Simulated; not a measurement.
YbGe2:
```yaml
crystal:
  lattice:
    - [-1.77773, 1.77773, 5.09331]
    - [1.77773, -1.77773, 5.09331]
    - [1.77773, 1.77773, -5.09331]
  atoms:
    - { symbol: Yb, position: [0.00000, 0.00000, 0.00000] }
    - { symbol: Ge, position: [0.30426, 0.30426, 0.00000] }
    - { symbol: Ge, position: [0.69574, 0.69574, 0.00000] }
```

Relaxed with PBE. Special points in fractions of this cell's reciprocal vectors: Γ (0.000, 0.000, 0.000); X (0.000, 0.000, 0.500); P (0.250, 0.250, 0.250); N (0.000, 0.500, 0.000); M (0.500, 0.500, -0.500); S (0.280, 0.720, -0.280); S0 (-0.280, 0.280, 0.280); R (-0.061, 0.061, 0.500); G (0.500, 0.500, -0.061).

Q: List the band energies nearest the Fermi level at these points for PBE (plane waves, PAW).

A: In eV from the Fermi level; about four levels below and three above (degenerate sets whole), none deeper than 8.9 eV; points with the same levels are listed once.

| k | below | above |
|---|---|---|
| Γ | -0.43 -0.43 -0.41 -0.41 -0.39 | 0.86 1.03 4.76 |
| X | -0.42 -0.38 -0.36 -0.36 | 0.07 1.10 1.16 |
| P | -0.41 -0.41 -0.36 -0.36 | 0.19 0.60 0.60 |
| N | -0.45 -0.41 -0.37 -0.34 | 0.30 1.39 2.61 |
| M | -0.46 -0.42 -0.42 -0.39 | 0.04 0.04 0.74 |
| S | -0.44 -0.43 -0.35 -0.35 | 0.43 1.17 3.04 |
| R | -0.43 -0.38 -0.37 -0.37 | 0.16 1.02 1.07 |

Space group I4/mmm (MoSi2 or CaC2 type). A made-up cell: these elements were put on the sites of a structure type; neither database checked (COD, Materials Project) lists it. Whether it is the stable phase at ambient conditions was not checked. The cell was relaxed with PBE under the symmetry of its start; whether a distortion lowers the energy is not shown. The workflow began spin-polarised and lost its moments. The 4f shell is in the valence. No Hubbard U is applied. Spin–orbit coupling is left out wherever it is not named.

Potentials: the later of the program's two PAW sets.
